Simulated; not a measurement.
An input:

Input:
```yaml
crystal:
  lattice:
    - [2.7171670965, 0.0, 0.0]
    - [-1.3585835482, 2.3531357319, 0.0]
    - [0.0, 0.0, 4.2857118092]
  atoms:
    - { symbol: Os, position: [0.3333333333, 0.6666666667, 0.25] }
    - { symbol: Os, position: [0.6666666667, 0.3333333333, 0.75] }
kpoints:
  mp_grid: { grid: [17, 17, 10] }
basis: { xc_grid: 2 }
hamiltonian:
  xc: lda
  pseudopotentials: { paw: { folder: ./paw }, kind: paw }
scf:
  occupations: { method: gaussian, width: 0.1 }
relax:
  f_tol: 0.002
  max_steps: 60
  cell: { stress_tol: 0.015 }
output: { eigenvalues: true }
```

### Question
How many symmetry operations and irreducible k-points will the run report?

### Answer
24 operations, 198 of 2890 k-points.

### Question
With a cutoff of 420 eV, how many plane waves at Γ?

### Answer
537.

It took about 22 core-seconds (a rough figure) on shared server cores.

Space group P6_3/mmc (hcp (Mg type)). Symmetry was held in the LDA relaxation. The run is not spin-polarised. Spin–orbit coupling is left out wherever it is not named.

Potentials: the earlier of the program's two PAW sets. The files were generated under PBE; for other functionals the program regenerates the frozen cores, and for LDA and PBEsol the local potential too.

The program is a plane-wave DFT code.
